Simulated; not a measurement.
Ru: one structure

```cif
data_Ru
_chemical_formula_sum 'Ru1'
_space_group_name_H-M_alt 'Pm-3m'
_space_group_IT_number 221
_space_group_name_Hall '-P 4 2 3'
_cell_length_a 2.48011
_cell_length_b 2.48011
_cell_length_c 2.48011
_cell_angle_alpha 90.000
_cell_angle_beta 90.000
_cell_angle_gamma 90.000
loop_
_atom_site_label
_atom_site_type_symbol
_atom_site_symmetry_multiplicity
_atom_site_Wyckoff_symbol
_atom_site_fract_x
_atom_site_fract_y
_atom_site_fract_z
_atom_site_occupancy
Ru1 Ru 1 a 0.00000 0.00000 0.00000 1
```

List the strongest reflections for neutron radiation (λ = 1.5401 Å).

Simulated powder pattern, neutron, λ = 1.5401 Å (kinematic, ideal powder, no thermal factors, coherent scattering alone; the 30 strongest lines at most, above 1 %, up to 2θ = 90°):

```tsv
2θ (°)	d (Å)	I/Imax (%)	hkl
36.18	2.480	95	(100)
52.09	1.754	100	(110)
65.07	1.432	47	(111)
76.78	1.240	29	(200)
87.94	1.109	100	(210)
```

The structure was relaxed: PBEsol, not spin-polarised, no dispersion term. The cell is a decorated prototype, which may or may not be a known phase. By spglib and pymatgen, symprec 0.01 Å.
